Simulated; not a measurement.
## LaNbN3: computed property card

LaNbN3:
```cif
data_LaN3Nb
_chemical_formula_sum 'La1 Nb1 N3'
_space_group_name_H-M_alt 'Pm-3m'
_space_group_IT_number 221
_space_group_name_Hall '-P 4 2 3'
_cell_length_a 4.06292
_cell_length_b 4.06292
_cell_length_c 4.06292
_cell_angle_alpha 90.000
_cell_angle_beta 90.000
_cell_angle_gamma 90.000
loop_
_atom_site_label
_atom_site_type_symbol
_atom_site_symmetry_multiplicity
_atom_site_Wyckoff_symbol
_atom_site_fract_x
_atom_site_fract_y
_atom_site_fract_z
_atom_site_occupancy
La1 La 1 a 0.00000 0.00000 0.00000 1
Nb1 Nb 1 b 0.50000 0.50000 0.50000 1
N1 N 3 c 0.00000 0.50000 0.50000 1
```

Space group Pm-3m (No. 221), cubic perovskite; conventional cell a = b = c = 4.0629 Å, α = β = γ = 90.00°.

Method: DFT-PBEsol with PAW potentials. Structure relaxed to zero pressure with the same functional. Other levels are named where they apply.

### Cell and energy

Volume per atom: 13.41 Å³
Density: 6.78 g/cm³
Formation energy from the elements (no fitted shifts): -1.02 eV/atom

### Electronic structure

- Electronic character: metallic (no gap)
- Density of states at the Fermi level: 0.56 states/eV per atom (mean over ±0.08 eV)
- Gap with spin–orbit coupling: none (metallic)

### Magnetism

- Magnetic order = non-magnetic (starting moments vanished)

### Mechanics

* **Bulk modulus (Birch–Murnaghan fit)**: 207 GPa
* **Pressure derivative B′**: 4.0
* **Elastic constants (relaxed ions, GPa)**: C11 = 415, C12 = 106, C44 = 72.4
* **Mechanical stability**: stable (all eigenvalues of C positive)
* **Hill bulk and shear moduli**: 209 and 98.6 GPa
* **Young's modulus**: 255 GPa
* **Poisson's ratio**: 0.30
* **Debye temperature from the elastic constants**: 533 K

### Phonons

Highest zone-centre frequency: 624 cm^-1
Zone-centre stability: unstable, softest mode 239i cm⁻¹

The start of the workflow was typed in or built on a structure type; neither database checked (COD, Materials Project) lists it. Whether it is the stable phase at ambient conditions was not checked. Symmetry was held in the PBEsol relaxation. The workflow began spin-polarised and lost its moments. As this level gives no gap, shear constants depend on the k-mesh and smearing (Fermi–Dirac, 0.1 eV here). As this level gives no gap, phonon frequencies hold no LO–TO term and depend on the k-mesh and smearing (Fermi–Dirac, 0.1 eV here). The references are the lowest solids computed at this level, not always the standard phases (solids in place of the gases). Spin–orbit coupling is left out wherever it is not named.

Potentials: the later of the program's two PAW sets.
